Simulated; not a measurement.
**Zone-centre phonons of ZrRh3: input and output**

Method: DFT PBEsol, scalar-relativistic, plane waves, PAW.

Launched with:
```bash
dft run input.yaml --threads 1 --pin off --max-ram 3072MiB --backend cpu --events-out ev --progress --plain --runs-dir out
```

Input (bare energies are in eV):
```yaml
crystal:
  lattice:
    - [3.9074216954, 0.0, 0.0]
    - [0.0, 3.9074216954, 0.0]
    - [0.0, 0.0, 3.9074216954]
  atoms:
    - { symbol: Zr, position: [0.0, 0.0, 0.0] }
    - { symbol: Rh, position: [0.0, 0.5, 0.5] }
    - { symbol: Rh, position: [0.5, 0.0, 0.5] }
    - { symbol: Rh, position: [0.5, 0.5, 0.0] }
basis:
  ecutwfc: 420
kpoints:
  mp_grid: { grid: [12, 12, 12] }
hamiltonian:
  xc: pbesol
scf:
  occupations: { method: fermi_dirac, width: 0.15 }
output:
  eigenvalues: true
phonons:
  method: dfpt
  eigenvectors: true
```

The end of the output:
```
--- Phonons (Γ-DFPT): 3 representative perturbations + reference, on 343 of 1728 k-points (Σ response iterations 21) ---
  k mesh reduced under 8 symmetry operations, with k and −k counted as one. Each operation leaves every solved displacement unchanged or reverses it
  ASR residual: 1.024e-4 → 0.000e0 eV/Å²; symmetrization residual: 4.830e-5 eV/Å²
  ASR residual per site (eV/Å²): 1.02e-4 7.38e-5 7.38e-5 7.38e-5
  Γ frequencies (cm⁻¹): 0.00 0.00 0.00 156.44 156.44 156.44 176.50 176.50 176.50 215.88 215.88 215.88
  non-analytic LO–TO correction: not included (Born effective charges unavailable; polar crystals: no LO–TO splitting at Γ)
```

It took 4.2 min on 1 thread of Intel(R) Xeon(R) 6975P-C (Granite Rapids) (shared host), peak memory 2.1 GiB.

In a metal, frequencies and elastic constants depend on the k mesh and the smearing, soft modes and shear constants most.